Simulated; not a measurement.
hypothetical Ta (diamond)

Space group Fd-3m, origin choice 1 (No. 227); a = 6.0035 Å, b = 6.0035 Å, c = 6.0035 Å, α = 90.00°, β = 90.00°, γ = 90.00°

| atom | site | symmetry | x | y | z |
|---|---|---|---|---|---|
| Ta | 8a | -43m | 0.0000 | 0.0000 | 0.0000 |
(The calculation used a cell of 2 atoms; values per cell refer to that cell.)

The relaxed cell is deformed in two ways at once: its volume V is scaled, and at that volume it is stretched along z (the c axis of the conventional cell) so that c/a changes. Fractional atomic positions are held.

All values below come from PBEsol (plane waves to 420 eV, PAW, scalar-relativistic). k mesh 13×13×13 (Γ-centred), Fermi-Dirac smearing 0.05 eV. The energy includes the smearing's −TS. Points where atoms come too close for the PAW data are left out (x in tables, blank in figures). With partly filled bands, the response to shear is sensitive to the k mesh, so small differences along c/a are uncertain. Spin-orbit coupling is left out, though Ta is heavy. Ta is run without spin polarisation. Ta was placed on the diamond prototype; in this space group it isn't among the measured cells at hand, so it is a hypothetical phase, unless it forms under other conditions; the measured ambient cells at hand have space group No. 229. Ta was relaxed with its symmetry unable to fall. The last digit holds for this mesh only.

Changes of ΔE (meV/atom) from the point V/V₀ = 1.000, (c/a)/(c/a)₀ = 1.000 when one coordinate moves alone (two changes are said to add if the coupling is within 5 % of the smaller one, nearly so within 20 %):

```json
[
 {"point": "V/V₀ = 1.000, (c/a)/(c/a)₀ = 0.880", "change": "-93.2"},
 {"point": "V/V₀ = 1.000, (c/a)/(c/a)₀ = 0.940", "change": "-23.0"},
 {"point": "V/V₀ = 0.960, (c/a)/(c/a)₀ = 1.000", "change": "10.8"},
 {"point": "V/V₀ = 1.040, (c/a)/(c/a)₀ = 1.000", "change": "9.6"},
 {"point": "V/V₀ = 1.080, (c/a)/(c/a)₀ = 1.000", "change": "36.6"},
 {"point": "V/V₀ = 1.000, (c/a)/(c/a)₀ = 1.060", "change": "-20.4"},
 {"point": "V/V₀ = 1.000, (c/a)/(c/a)₀ = 1.120", "change": "-76.2"}
]
```

Task: What is the change at V/V₀ = 1.080, (c/a)/(c/a)₀ = 1.120, where both move, and how far is it from the sum?

Result: The sum of the single changes is 36.6 + (-76.2) = -39.6; the calculation gives -23.4, so the coupling contributes 16.2 (over 20 % of the smaller single change, not additive).

(Under strain, the slope of the energy per volume gives the stress and its curvature an elastic modulus.)
